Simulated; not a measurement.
With DFT-PBE with PAW potentials, HfSiO4 in the tetragonal phase (I4_1/amd; Hf on 4a, Si on 4b, O on 16h) relaxes to a = 6.645 Å, c = 6.014 Å. Si has 4 nearest neighbours from 1.64 Å (tetrahedral). Against the elements it lies at -3.12 eV/atom, with no fitted shifts.

The Kohn–Sham gap is 5.31 eV (indirect). Gap from PBE with spin–orbit coupling: 5.30 eV. Electrons at the band edge weigh 1.3, 6.8, 21 mₑ (principal values). The hole mass is 1.7, 1.7, 9.5 mₑ (principal values).

The bulk modulus is 207 GPa.

The cell was relaxed with PBE under the symmetry of its start. No spin polarisation was allowed. The references are the lowest solids computed at this level, not always the standard phases (solids in place of the gases). Spin–orbit coupling is left out wherever it is not named.

Potentials: the later of the program's two PAW sets.
